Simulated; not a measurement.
## TaAl₃N₄ and its competing phases

All numbers below come from DFT PBE, scalar-relativistic, plane waves, PAW. All cells share a 420 eV cutoff and Γ-centred k meshes spaced at most about 0.3 Å⁻¹ (about 0.25 or finer for metals, 2π included). No spin polarisation.

Energies over the elements count from the elements' standard structures at the same level (N₂ as a molecule), with no fitted energy shifts.

Temperature and zero-point effects are left out. These runs have no spin–orbit coupling, which can matter for Ta.

The competitors are the elements and 11 reference phases of this chemical system (from databases or known types, among them AlN, Ta2Al, Ta2N, Ta3N, Ta3N5, Ta4N3, Ta4N5, Ta5Al3), relaxed at the same level; other known phases may be missing.

The candidate was reached from: Ta and Al ordered on zinc blende sites.

```yaml
crystal:
  lattice:
    - [4.52378, 0.00000, 0.00000]
    - [0.00000, 4.52378, 0.00000]
    - [0.00000, 0.00000, 4.52378]
  atoms:
    - { symbol: Ta, position: [0.00000, 0.00000, 0.00000] }
    - { symbol: Al, position: [0.00000, 0.50000, 0.50000] }
    - { symbol: Al, position: [0.50000, 0.00000, 0.50000] }
    - { symbol: Al, position: [0.50000, 0.50000, 0.00000] }
    - { symbol: N, position: [0.25775, 0.25775, 0.74225] }
    - { symbol: N, position: [0.25775, 0.74225, 0.25775] }
    - { symbol: N, position: [0.74225, 0.25775, 0.25775] }
    - { symbol: N, position: [0.74225, 0.74225, 0.74225] }
```

Question: Is it stable, and against what?

Answer: Not stable. Its formation energy is -0.870 eV/atom. The lowest competing mixture at this composition is this:

```
phase       space group             source  share of atoms  ΔE_f (eV/atom)
  AlN  P6_3mc (No. 186)                COD          0.7500          -1.368
  TaN   P-62m (No. 189)  Materials Project          0.2500          -1.164
```

The mixture lies at -1.317 eV/atom, and the candidate lies 0.45 eV/atom above it. The candidate matches no cell in the subsets of the Crystallography Open Database and the Materials Project at hand. A phase this far over the hull is unlikely to be made.
